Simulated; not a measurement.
MgPa (CuAu-type structure)

The computed numbers are results of PBEsol, scalar-relativistic (collinear spin) in a plane-wave PAW code at 420 eV, Γ-centred 10×10×6 mesh, 0.05 eV Gaussian smearing; PAW files: the program's generated set soft_2.

Space group P4/mmm (No. 123). a = 2.940 Å, b = 2.940 Å, c = 5.248 Å, α = 90.00°, β = 90.00°, γ = 90.00°
| atom | site | symmetry | x | y | z |
| --- | --- | --- | --- | --- | --- |
| Pa | 1a | 4/mmm | 0.0000 | 0.0000 | 0.0000 |
| Mg | 1d | 4/mmm | 0.5000 | 0.5000 | 0.5000 |

The start was a prototype's sites filled with these elements, not a measured cell.

Magnetic state: ferromagnetic, site spin moments Pa 0.18 μB.

The cell above was scaled in volume, and shape and atoms were relaxed at each volume within its symmetry. Energies are counted from the cell above.

```tsv
V (Å³/atom)	ΔE (meV/atom)	P (GPa)	largest moment (μB)
21.78	8.2	3.0	0.17
22.23	2.0	1.4	0.17
22.69	0.0	0.0	0.18
23.14	?	?	?
23.59	6.7	-2.3	0.17
```

Problem. Fill in the withheld row.

Solution. ΔE (meV/atom): 1.6, P (GPa): -1.2, largest moment (μB): 0.18.

Problem. What do the points give for the equilibrium volume, the bulk modulus and its pressure derivative (third-order Birch–Murnaghan)?

Solution. V0 = 22.70 Å³/atom, B0 = 65 GPa, B0′ isn't fixed: the energies give 4.2, and a fit of the pressures differs by over 0.35.

B0·V0 = 65.4 GPa × 22.70 Å³ = 9.27 eV/atom sets the scale: near the minimum ΔE ≈ ½ B0 V0 x², with x = V/V0 − 1, and a pressure of 0.7 GPa squeezes the volume by about 1 %. At the ends of the curve: x = −4.1 % predicts 7.6 meV/atom and the run gives 8.2; x = +3.9 % predicts 7.2 meV/atom and the run gives 6.7. The lopsidedness is anharmonic: atoms resist being pushed together more than being pulled apart.

Spin–orbit coupling, which matters for such heavy elements, is left out. The run wasn't fully tested for a lower electronic state. Site moments are of spin, integrated over atomic spheres. The run is a metal.

Cost: 5 of the runs behind this (inputs of 2 atoms) took 15 to 22 s of wall time each (median 18 s), on 4 threads (processor not recorded). The program was a development build.
